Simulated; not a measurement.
## What moves the field gradients of La5TlS8?

Cell of run 1: a Materials Project structure (computed, not necessarily an observed phase).

```cif
data_La5TlS8
_symmetry_space_group_name_H-M 'I-4'
_symmetry_Int_Tables_number 82
_cell_length_a 8.8759
_cell_length_b 8.8759
_cell_length_c 8.7396
_cell_angle_alpha 90.000
_cell_angle_beta 90.000
_cell_angle_gamma 90.000
loop_
_atom_site_label
_atom_site_type_symbol
_atom_site_symmetry_multiplicity
_atom_site_Wyckoff_symbol
_atom_site_fract_x
_atom_site_fract_y
_atom_site_fract_z
La1 La 8 g 0.1337 0.2478 0.1198
La2 La 2 b 0.0000 0.0000 0.5000
Tl Tl 2 d 0.5000 0.0000 0.2500
S7 S 8 g 0.4254 0.1841 0.9364
S8 S 8 g 0.1624 0.9223 0.1980
```

One atom of each set is listed; the run and its k-mesh use a cell of 14 atoms with edges of 7.65, 7.65, 7.65 Å.

All runs are DFT with the program (plane waves and PAW, scalar-relativistic unless spin–orbit coupling is named, Γ-centred meshes, Fermi–Dirac smearing where given) in this cell.

Run 1: PBE, gradients read without the response of the cores, atoms as given; 420 eV, 5×5×5 k-points, smearing 0.02 eV.
Run 2: r2SCAN, gradients read without the response of the cores, atoms as given; 500 eV, 5×5×5 k-points, smearing 0.02 eV.
Run 3: PBE with spin–orbit coupling, gradients read without the response of the cores, atoms as given; 420 eV, 5×5×5 k-points, smearing 0.02 eV.

```tsv
run	La1 V_zz (η)	Tl V_zz (η)	S7 V_zz (η)	S8 V_zz (η)
1	8.13 (0.65)	6.34 (0.00)	-1.85 (0.39)	-1.77 (0.59)
2	?	?	?	?
3	8.18 (0.65)	6.73 (0.00)	-1.83 (0.40)	-1.80 (0.58)
```

V_zz in 10²¹ V/m²; 4 of the 5 sets of like atoms are followed.

(1) Estimate the row of run 2.

Answers

(1) La1: 8.27 (0.65); Tl: 6.37 (0.00); S7: -1.79 (0.37); S8: -1.74 (0.58). It lies nearest to run 1, from whose tensors on these sites it differs by 0.19 at most (largest principal value of the difference, on La1). Taken one at a time, spin–orbit coupling moves the tensors on these sites by up to 0.39 (largest principal value of the change, on Tl), the functional (r2SCAN with its higher cutoff) by 0.19 (La1).

Time and hardware: 3 timed runs behind this (inputs of 14 atoms) needed 44 s to 7.4 min of wall time each, on one thread of AMD EPYC 9R14 (Zen 4). Launch command: `dft run input.yaml --threads 1 --pin off --max-ram 3072MiB --backend cpu --events-out ev --progress --plain --runs-dir out`. The hosts were shared, and the program was a development build.
